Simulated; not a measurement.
Input file for the program:

Input:
```yaml
crystal:
  lattice:
    - [-2.3625409965, 3.7072954599, 4.1505216645]
    - [2.3625409965, -3.7072954599, 4.1505216645]
    - [2.3625409965, 3.7072954599, -4.1505216645]
  atoms:
    - { symbol: La, position: [0.2403532059, 0.4903532059, 0.75] }
    - { symbol: La, position: [0.7596467941, 0.5096467941, 0.25] }
    - { symbol: Au, position: [0.3445905322, 0.8345624828, 0.5100280494] }
    - { symbol: Au, position: [0.6554094678, 0.1654375172, 0.4899719506] }
    - { symbol: Au, position: [0.8245344334, 0.8345624828, 0.9899719506] }
    - { symbol: Au, position: [0.1754655666, 0.1654375172, 0.0100280494] }
kpoints:
  mp_grid: { grid: [10, 10, 10] }
  band_path:
    path:
      - [[0.0, 0.0, 0.0], [0.5, 0.5, -0.5], [0.331001553, 0.668998447, -0.331001553]]  # Γ-X-F_2
      - [[-0.331001553, 0.331001553, 0.331001553], [0.0, 0.0, 0.0], [0.4494568873, -0.4494568873, 0.4494568873]]  # Σ_0-Γ-Y_0
      - [[0.5505431127, 0.4494568873, -0.4494568873], [0.5, 0.5, -0.5]]  # U_0-X
      - [[0.0, 0.0, 0.0], [0.0, 0.5, 0.0], [0.25, 0.25, 0.25], [0.5, 0.0, 0.0], [0.0, 0.0, 0.0], [0.0, 0.0, 0.5], [0.25, 0.25, 0.25]]  # Γ-R-W-S-Γ-T-W
    npoints: 10
hamiltonian:
  xc: r2scan
  pseudopotentials: { kind: paw }
scf:
  n_extra_bands: 12
  convergence: { dr2_threshold: 0.0000000001 }
  occupations: { method: gaussian, width: 0.1 }
checkpoint: { write: metal.run }
output:
  forces: true
  stress: true
  eigenvalues: true
  cutoff_correction: 700 eV
  dos:
    e_range: [-15.0, 12.0]
    de: 0.05
    nscf_kmesh: { grid: [16, 16, 16] }
    projected: { site_lists: { cell: [Au, La] } }
```

Output (shortened):

```
La: projections on atomic orbitals take those of the free atom [Kr 4d10] 4f0 5s2 5p6 5d1 6s2, of charge +0.00 (hamiltonian.pseudopotentials.projection_atoms) …
Pseudopotential: La, paw, valence charge 11
Pseudopotential: Au, paw, valence charge 19
Functional definition: r2SCAN
Crystal: 6 atoms, lattice volume = 145.412 Å³
Basis set: ecut = 500 eV, 3663 PW (Γ), exchange–correlation on 180×180×180 points (64 copies of the dense FFT grid, shifted against one another)
Bands: 61, of which v1, the nominal top of the filled ones, is band 49 counted from 1 (48 counted from 0)
Symmetry: 8 space group operations
Space group: Imma (ITA 74), of the structure as read, at distance tolerance 5.3e-5 Å
k-points: 171 of 1000
SCF iter   1: F=—  HF=-65188.704856 eV  |F-HF|=—  |Δ(HF+E_count)|=         —  Δρ=1.37e-2  dr2=5.31e-1  dr2_τ=7.08e-2  ethr=1.77e-3  ⟨swp⟩=5.5  Hψ=35800  notcnv=0
preconditioner: auto → Kerker (q_TF=auto, 2.555 Å⁻¹)
SCF iter   2: F=—  HF=-65188.721160 eV  |F-HF|=—  |Δ(HF+E_count)|=   1.63e-2  Δρ=5.58e-3  dr2=1.15e-1  dr2_τ=7.45e-3  ethr=5.42e-4  ⟨swp⟩=3.8  Hψ=19014  notcnv=0  defer=959
SCF iter   3: F=—  HF=-65188.701514 eV  |F-HF|=—  |Δ(HF+E_count)|=   1.96e-2  Δρ=2.01e-3  dr2=1.12e-2  dr2_τ=5.59e-4  ethr=1.17e-4  ⟨swp⟩=3.1  Hψ=15246  notcnv=0  defer=959
SCF iter   4: F=—  HF=-65188.701329 eV  |F-HF|=—  |Δ(HF+E_count)|=   1.85e-4  Δρ=6.74e-4  dr2=9.93e-4  dr2_τ=2.63e-5  ethr=1.14e-5  ⟨swp⟩=2.3  Hψ=16515  notcnv=0  defer=959
SCF iter   5: F=—  HF=-65188.701381 eV  |F-HF|=—  |Δ(HF+E_count)|=   5.20e-5  Δρ=2.00e-4  dr2=7.79e-5  dr2_τ=6.55e-6  ethr=1.01e-6  ⟨swp⟩=2.0  Hψ=17473  notcnv=0  defer=956
SCF iter   6: F=—  HF=-65188.701401 eV  |F-HF|=—  |Δ(HF+E_count)|=   2.02e-5  Δρ=4.27e-5  dr2=4.42e-6  dr2_τ=3.04e-7  ethr=7.95e-8  ⟨swp⟩=2.0  Hψ=15459  notcnv=0  defer=956
SCF iter   7: F=—  HF=-65188.701299 eV  |F-HF|=—  |Δ(HF+E_count)|=   1.02e-4  Δρ=1.45e-5  dr2=4.42e-7  dr2_τ=1.99e-8  ethr=4.51e-9  ⟨swp⟩=2.0  Hψ=16091  notcnv=0  defer=956
SCF iter   8: F=—  HF=-65188.701299 eV  |F-HF|=—  |Δ(HF+E_count)|=   1.79e-7  Δρ=3.41e-6  dr2=3.41e-8  dr2_τ=3.15e-9  ethr=4.51e-10  ⟨swp⟩=2.1  Hψ=15137  notcnv=0  defer=956
SCF iter  11: F=-65188.701299 eV  HF=-65188.701299 eV  |F-HF|=3.64e-11  |Δ(HF+E_count)|=  2.18e-11  Δρ=5.57e-8  dr2=5.67e-12  dr2_τ=1.74e-13  ethr=1.00e-12  ⟨swp⟩=12.5  Hψ=49171  notcnv=0
SCF 1 converged in 11 iterations: F = -65188.701299 eV  dr2 = 5.67e-12
NSCF: frozen V_eff on 114 k-points
NSCF: frozen V_eff on 621 k-points
WARN: pass on a band path, mesh or list of k-points …
SCF converged after 11 iterations
Free energy (F): -65188.701299 eV
Harris-Foulkes:  -65188.701299 eV  (|F-HF|=3.64e-11)
Internal energy: -65188.680887 eV  (E = F + TS)
E sigma→0 (E₀):  -65188.691093 eV
Entropy (-TS):   -0.020412 eV (-3.402 meV/atom)
Estimated correction to a cutoff of 700 eV: -0.009090 eV
Fermi energy:    15.390687 eV
--- Per-component energies (eV) ---
  E_band       = -1335.959095
  E_kinetic    = 2805.044944
  E_local      = -10364.393335  (includes V_loc(G=0)·N_el)
  E_nonlocal   = 481.042948
  E_hartree    = 4409.234740
  E_xc         = -1140.010927
  E_vxc        = -1555.225511  (∫ρ·V_xc dr)
  E_paw        = -49796.107792  (= ΣΔE_a)
  E_vpaw       = -1623.342881  (= ΣTr[D̂ρ^β])
  E_aug_tail   = 0.003198  (compensation charges beyond the density's cutoff)
  E_vtau       = 102.442102  (kinetic-family band-sum trace: ∫τ·v_τ [+ j·A + Jᵃ·Aᵃ] dr)
  E_ewald      = -11582.926393
  E_core_change = -0.568270  (= ΣΔE_core)
  E_smearing   = -0.020412  (= −TS)
  E_closure    =  0.000000  (closes the sum)
  Σ components = -65188.701299   (vs F -65188.701299, Δ=0.00e0)
  [band-id]    e_kinetic+e_local+e_nonlocal+2·e_hartree+e_vxc+e_vpaw+e_augmentation_tail+e_vtau = -1335.959055   (vs E_band -1335.959095, Δ=4.04e-5)
--- Forces (eV/Å), atoms counted from 1 ---
  atom   1  La     0.00000000     0.00000000     0.00002144
  atom   2  La     0.00000000     0.00000000    -0.00002144
  atom   3  Au     0.00000000    -0.00003308     0.00001362
  atom   4  Au     0.00000000     0.00003308    -0.00001362
  atom   5  Au     0.00000000     0.00003308     0.00001362
  atom   6  Au     0.00000000    -0.00003308    -0.00001362
  max |Σ_I F_I| component: 0.0 eV/Å
--- Stress (GPa, compression-positive) ---
       -0.003073       0.000000       0.000000
        0.000000       0.000755       0.000000
        0.000000       0.000000      -0.001443
  P = ⅓ Tr σ = -0.0013 GPa (-0.013 kbar)
--- Band table (eV; the first three rows and the last of 171) ---
  k-point 0: bands = ["-92.6307", "-92.6260", "-92.6213", "-92.6167", "-43.5507", "-43.5411", "-43.5366", "-43.4945", "-43.4574", "-43.4505", "-43.4416", "-43.4259", "-43.4254", "-43.3954", "-43.3855", "-43.3849", "-18.9026", "-18.8188", "-2.6383", "-2.1479", …
  k-point 1: bands = ["-92.6305", "-92.6258", "-92.6215", "-92.6170", "-43.5515", "-43.5391", "-43.5374", "-43.4910", "-43.4574", "-43.4498", "-43.4419", "-43.4306", "-43.4260", "-43.3973", "-43.3848", "-43.3828", "-18.9000", "-18.8205", "-2.6188", "-2.1603", …
  k-point 2: bands = ["-92.6298", "-92.6251", "-92.6222", "-92.6176", "-43.5531", "-43.5398", "-43.5330", "-43.4814", "-43.4581", "-43.4481", "-43.4428", "-43.4411", "-43.4277", "-43.4030", "-43.3829", "-43.3787", "-18.8926", "-18.8255", "-2.5629", "-2.1879", …
  k-point 170: bands = ["-92.6307", "-92.6261", "-92.6214", "-92.6167", "-43.5511", "-43.5407", "-43.5361", "-43.4950", "-43.4626", "-43.4451", "-43.4365", "-43.4304", "-43.4267", "-43.3951", "-43.3853", "-43.3850", "-18.8932", "-18.8235", "-2.7054", …
```

Cost: roughly 7 core-minutes on shared cores.

The workflow started from a Materials Project entry (that database holds measured and hypothetical structures alike); the Crystallography Open Database copy checked does not list it. Whether it is the stable phase at ambient conditions was not checked. The r²SCAN relaxation kept the symmetry of its start; whether a distortion lowers the energy is not shown. Scalar-relativistic: spin–orbit coupling is off unless named, which matters more the heavier the elements.

Potentials: the later of the program's two PAW sets.

The program is a plane-wave DFT code.
